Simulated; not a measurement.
**LaIO₃: settings compared**

The input file (plane waves):

```yaml
crystal:
  lattice:
    - [4.496837, 0.0, 0.0]
    - [0.0, 4.496837, 0.0]
    - [0.0, 0.0, 4.496837]
  atoms:
    - { symbol: O, position: [0.5, 0.5, 0.0] }
    - { symbol: O, position: [0.0, 0.5, 0.5] }
    - { symbol: O, position: [0.5, 0.0, 0.5] }
    - { symbol: La, position: [0.0, 0.0, 0.0] }
    - { symbol: I, position: [0.5, 0.5, 0.5] }
  symmetry: { tolerance: 0.0003 }
kpoints:
  mp_grid: { grid: [4, 4, 4], shift: [0, 0, 0] }
magnetization:
  spin_polarized: false
scf:
  occupations: { method: methfessel_paxton, width: 0.0331 }
hamiltonian:
  pseudopotentials: { kind: paw }
  xc: pbe
basis:
  ecutwfc: 420
output:
  forces: true
  stress: true
  eigenvalues: true
  write_density: true
  write_potential: true
  elf: true
  volumetric_format: npy
relax:
  max_steps: 40
  cell: {}
```

The command:

```bash
dft run input.yaml --threads 1 --pin off --max-ram 2560MiB --backend cpu --events-out ev --progress --plain --runs-dir out
```

Origin of the cell: a known structure type with other elements, at an estimated volume, so it need not be a known compound.

Output of this run (shortened):

```
Pseudopotentials: kind: paw
Pseudopotential: O, paw, valence charge 6, recommended cutoff 420 eV (normal), O.paw
Pseudopotential: La, paw, valence charge 11, recommended cutoff 420 eV (normal), La.paw
Pseudopotential: I, paw, valence charge 17, recommended cutoff 420 eV (normal), I.paw
Functional definition: PBE
  exchange = pbe_x(kappa = kappa, mu = beta*pi^2/3)
  correlation = pbe_c(beta = beta)
Crystal: 5 atoms, lattice volume = 90.933 Å³
Basis set: ecut = 420 eV, 1791 PW (Γ), exchange–correlation on 64×64×64 points (8 copies of the dense FFT grid, shifted against one another)
Bands: 28, of which v1, the nominal top of the filled ones, is band 23 counted from 1 (22 counted from 0)
Symmetry: 48 space group operations
Space group: Pm-3m (ITA 221), of the structure as read, at distance tolerance 1.3e-3 Å
[… 7 lines left out …]
Initial density: superposition of atomic densities (neutral atoms: chi_scale 0, normalization atom), corrected by the library's trained network
Functional: x = pbe(κ = 0.804, μ = 0.219515), c = pbe(β = 0.066725)
SCF iter   1: F=—  HF=-15462.553721 eV  Δρ=1.12e-2  dr2=1.21e-1  defer=4
SCF iter   2: F=—  HF=-15462.549486 eV  S|Δr|=    0.00e0  Δρ=2.54e-3  dr2=6.22e-3  defer=2
SCF iter   3: F=—  HF=-15462.549389 eV  S|Δr|=    0.00e0  Δρ=9.75e-4  dr2=1.04e-3  defer=7
SCF iter   4: F=—  HF=-15462.549376 eV  S|Δr|=    0.00e0  Δρ=1.79e-4  dr2=3.62e-5  defer=7
SCF iter   5: F=—  HF=-15462.549202 eV  S|Δr|=    0.00e0  Δρ=4.64e-5  dr2=3.97e-6  defer=7
SCF iter   6: F=—  HF=-15462.549201 eV  S|Δr|=    0.00e0  Δρ=3.07e-5  dr2=1.26e-6  defer=7
SCF iter   7: F=—  HF=-15462.549201 eV  S|Δr|=    0.00e0  Δρ=1.00e-5  dr2=1.13e-7  defer=7
SCF iter   8: F=-15462.549201 eV  HF=-15462.549201 eV  S|Δr|=    0.00e0  Δρ=2.11e-6  dr2=4.76e-9
relax step   1: F+E_penalty+E_count = -15462.549201 eV  Δ(F+E_penalty+E_count) = +0.000e0 eV  max|allowed force component| = 0.0 eV/Å  Δτ_max = 0.0000 Å  P = -5.669 GPa  Ω = 90.933 Å³  (8 SCF […]
relax step   2: F+E_penalty+E_count = -15462.638779 eV  Δ(F+E_penalty+E_count) = -8.958e-2 eV  max|allowed force component| = 0.0 eV/Å  Δτ_max = 0.0000 Å  P = +3.670 GPa  Ω = 82.765 Å³  energ […]
relax step   3: F+E_penalty+E_count = -15462.661559 eV  Δ(F+E_penalty+E_count) = -2.278e-2 eV  max|allowed force component| = 0.0 eV/Å  Δτ_max = 0.0000 Å  P = -0.272 GPa  Ω = 85.793 Å³  energ […]
relax step   4: F+E_penalty+E_count = -15462.662335 eV  Δ(F+E_penalty+E_count) = -7.764e-4 eV  max|allowed force component| = 0.0 eV/Å  Δτ_max = 0.0000 Å  P = -0.007 GPa  Ω = 85.573 Å³  energ […]
relax step   5: F+E_penalty+E_count = -15462.652689 eV  Δ(F+E_penalty+E_count) = +9.646e-3 eV  max|allowed force component| = 0.0 eV/Å  Δτ_max = 0.0000 Å  P = -0.225 GPa  Ω = 85.573 Å³  stress off target by 2.25e-1 GPa […]
relax step   6: F+E_penalty+E_count = -15462.653294 eV  Δ(F+E_penalty+E_count) = -6.050e-4 eV  max|allowed force component| = 0.0 eV/Å  Δτ_max = 0.0000 Å  P = -0.006 GPa  Ω = 85.392 Å³  energ […]
relax step   7: F+E_penalty+E_count = -15462.652988 eV  Δ(F+E_penalty+E_count) = +3.067e-4 eV  max|allowed force component| = 0.0 eV/Å  Δτ_max = 0.0000 Å  P = -0.011 GPa  Ω = 85.392 Å³  stress off target by 1.07e-2 GPa […]
SCF 7 converged in 6 iterations: F = -15462.652988 eV  dr2 = 2.15e-11
basis re-selected at this cell: Δ(F+E_penalty+E_count) = +3.067e-4 eV, ΔP = -0.005 GPa vs the last step (what re-selecting the basis moved, of the pressure what is left beyond the Pulay corre […]
SCF converged after 6 iterations
Stability not checked: this state was not tested for a lower state beside it, because cold or Methfessel-Paxton smearing, or corrected tetrahedra, fill the levels in a way that the test cannot read (fill_not_monotonic; […]
Free energy (F): -15462.652988 eV
Harris-Foulkes:  -15462.652988 eV  (|F-HF|=1.27e-11)
Internal energy: -15462.651309 eV  (E = F + TS)
E sigma→0 (E₀):  -15462.652568 eV
Entropy (-TS):   -0.001679 eV (-0.336 meV/atom)
Fermi energy:    12.389048 eV
--- Per-component energies (eV) ---
  E_band       = -349.092468
  E_kinetic    = 898.400593
  E_local      = -3235.828740  (includes V_loc(G=0)·N_el)
  E_nonlocal   = 150.696474
  E_hartree    = 1487.116310
  E_xc         = -488.348183
  E_vxc        = -557.951667  (∫ρ·V_xc dr)
  E_paw        = -10702.462407  (= ΣΔE_a)
  E_vpaw       = -578.648185  (= ΣTr[D̂ρ^β])
  E_aug_tail   = 0.006625  (compensation charges beyond the density's cutoff)
  E_ewald      = -3572.231981
  E_smearing   = -0.001679  (= −TS)
  Σ components = -15462.652988   (vs F -15462.652988, Δ=0.00e0)
--- Forces (eV/Å), atoms counted from 1 ---
  atom   1  O     -0.000000    -0.000000     0.000000
  atom   2  O      0.000000    -0.000000     0.000000
  atom   3  O     -0.000000    -0.000000    -0.000000
  atom   4  La    -0.000000     0.000000     0.000000
  atom   5  I      0.000000    -0.000000     0.000000
  max |Σ_I F_I| component: 0.0 eV/Å
--- Stress (GPa, compression-positive) ---
       -0.010684       0.000000      -0.000000
        0.000000      -0.010684       0.000000
       -0.000000       0.000000      -0.010684
  P = ⅓ Tr σ = -0.0107 GPa (-0.107 kbar)
--- Relaxed structure (5 steps of the walk, 5 accepted, 2 SCFs on fresh bases) ---
  F+E_penalty+E_count = -15462.652988 eV   max|allowed force component| = 0.0 eV/Å   (the final SCF, on the basis selected at the relaxed cell)
  cell:  # Å, volume = 85.3918 Å³
    - [4.403574, 0.0, 0.0]
    - [0.0, 4.403574, 0.0]
    - [0.0, 0.0, 4.403574]
  atoms:
    - { symbol: O, position: [0.5, 0.5, 0.0] }
    - { symbol: O, position: [0.0, 0.5, 0.5] }
    - { symbol: O, position: [0.5, 0.0, 0.5] }
    - { symbol: La, position: [0.0, 0.0, 0.0] }
    - { symbol: I, position: [0.5, 0.5, 0.5] }
```

The same input was run again with these changes:

1. `relax.f_tol` default → 0.005; `relax.max_displacement` default → 0.5; `scf.mixing.preconditioner` default → none; `scf.mixing.algorithm` default → broyden; `scf.mixing.beta` default → 0.2
2. `relax.f_tol` default → 0.005; `relax.max_displacement` default → 0.05
3. `scf.n_extra_bands` default → 2; `magnetization` { spin_polarized: false } → { spin_polarized: true } (starts: ferro); typed moments: O1 1, O2 2, O3 3, La4 1, I5 3
4. `hamiltonian.xc` pbe → lda; `scf.mixing.algorithm` default → broyden; `scf.mixing.beta` default → 0.9; `scf.mixing.ndim` default → 8

```tsv
run	end	SCF iterations	volume (Å³/atom)	max force component (eV/Å)	moment (μB)	ΔE(σ→0) (meV/atom)
base	converged	50	17.08	0.000	–	0
1	converged	68	17.08	0.000	–	0.00
2	converged	50	17.08	0.000	–	0.00
3	input refused	0	–	–	–	–
4	converged	54	15.98	0.000	–	–
```

Energies are compared only where functional, datasets, charge and starting cell are the same.

Caveats of the base run: no spin, though holes on the anions or broken bonds may carry moments; no spin-orbit coupling, though heavy elements are present; the k mesh is coarse if the cell is a metal; the relaxation held the start's symmetry, so the end may be a saddle point.

Time of the base run: 12 s on 1 thread of Intel(R) Xeon(R) Platinum 8559C (Emerald Rapids) (shared host), peak memory 0.44 GiB, from the program's own first density.
